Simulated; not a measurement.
BePt:
```xyz
2
Lattice="2.7725 0.0000 0.0000 0.0000 2.7725 0.0000 0.0000 0.0000 2.9211" Properties=species:S:1:pos:R:3 pbc="T T T"
Be     1.3862     1.3862     1.4606
Pt     0.0000     0.0000     0.0000
```

Relaxed with PBEsol. Special points in fractions of this cell's reciprocal vectors: Γ (0.000, 0.000, 0.000); X (0.000, 0.500, 0.000); M (0.500, 0.500, 0.000); Z (0.000, 0.000, 0.500); R (0.000, 0.500, 0.500); A (0.500, 0.500, 0.500).

List the band energies nearest the Fermi level at these points for PBEsol (plane waves, PAW).

In eV from the Fermi level; about four levels below and three above (degenerate sets whole), none deeper than 8.9 eV; points with the same levels are listed once.

```tsv
k	below	above
Γ	-6.39 -2.18 -2.18 -1.88	3.68 5.19 5.19
X	-5.18 -4.68 -4.07 -1.94	0.57 10.08 10.19
M	-3.83 -3.83 -2.31 -2.31 -0.39	4.61 7.42 7.44
Z	-3.95 -3.95 -1.73 -0.48	10.51 10.64 10.64
R	-3.21 -2.73 -2.54 -0.81	3.74 7.02 8.45
A	-7.20 -7.20 -0.75 -0.32	3.98 4.76 4.78 4.78
```

Space group P4/mmm (nearly CsCl type). The cell is a constructed one: a structure type filled with these elements; neither database checked (COD, Materials Project) lists it. Its standing as an ambient phase is unchecked. The cell lies within 0.15 Å of space group Pm-3m (CsCl type), but its stretch along c is no remainder of an unfinished relaxation: the stress on the stretched cell is nearly zero in PBEsol. The cell was relaxed with PBEsol under the symmetry of its start; of distortions, only those at the zone centre were tested. No spin polarisation was allowed. Spin–orbit coupling is left out wherever it is not named.

Potentials: the earlier of the program's two PAW sets. The files were generated under PBE; for other functionals the program regenerates the frozen cores, and for LDA and PBEsol the local potential too.
